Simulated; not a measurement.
CaTiO$_{3}$:
```cif
data_Ca4O12Ti4
_chemical_formula_sum 'Ca4 Ti4 O12'
_space_group_name_H-M_alt 'Pnma'
_space_group_IT_number 62
_space_group_name_Hall '-P 2ac 2n'
_cell_length_a 5.43755
_cell_length_b 7.59242
_cell_length_c 5.33579
_cell_angle_alpha 90.000
_cell_angle_beta 90.000
_cell_angle_gamma 90.000
loop_
_atom_site_label
_atom_site_type_symbol
_atom_site_symmetry_multiplicity
_atom_site_Wyckoff_symbol
_atom_site_fract_x
_atom_site_fract_y
_atom_site_fract_z
_atom_site_occupancy
Ca1 Ca 4 c 0.45581 0.25000 0.49051 1
Ti1 Ti 4 b 0.00000 0.00000 0.50000 1
O1 O 4 c 0.02007 0.25000 0.57918 1
O2 O 8 d 0.20925 0.04164 0.20864 1
```

Relaxed at zero pressure with DFT-PBEsol with PAW potentials.

Problem. The volume is lowered by 3 % and shape and atoms relax at that volume. What pressure results, and how do the axes share the change?

Solution. 6.0 GPa; a -1.0 %, b -1.0 %, c -1.0 %; the energy rises by 6 meV/atom.

Problem. The gap sampled on the k-mesh is 2.43 eV before. And after?

Solution. 2.47 eV.

Problem. Give the new structure.

Solution. 
Space group Pnma (No. 62); a = 5.3842 Å, b = 7.5161 Å, c = 5.2800 Å, α = β = γ = 90.00°

| atom | site | symmetry | x | y | z |
|---|---|---|---|---|---|
| Ca | 4c | .m. | 0.4544 | 0.2500 | 0.4903 |
| Ti | 4b | -1 | 0.0000 | 0.0000 | 0.5000 |
| O | 4c | .m. | 0.0202 | 0.2500 | 0.5813 |
| O | 8d | 1 | 0.2075 | 0.0426 | 0.2065 |

The phase is kept; no other phase was compared at this pressure.

The first step of the workflow began from a Materials Project structure, measured or hypothetical; the Crystallography Open Database files this formula in space group No. 62, but the cells were not matched. Whether it is the stable phase at ambient conditions was not checked. The cell was relaxed with PBEsol under the symmetry of its start; phonons on a q-mesh show no instability. The run is not spin-polarised.

Potentials: the earlier of the program's two PAW sets. The files were generated under PBE; for other functionals the program regenerates the frozen cores, and for LDA and PBEsol the local potential too.
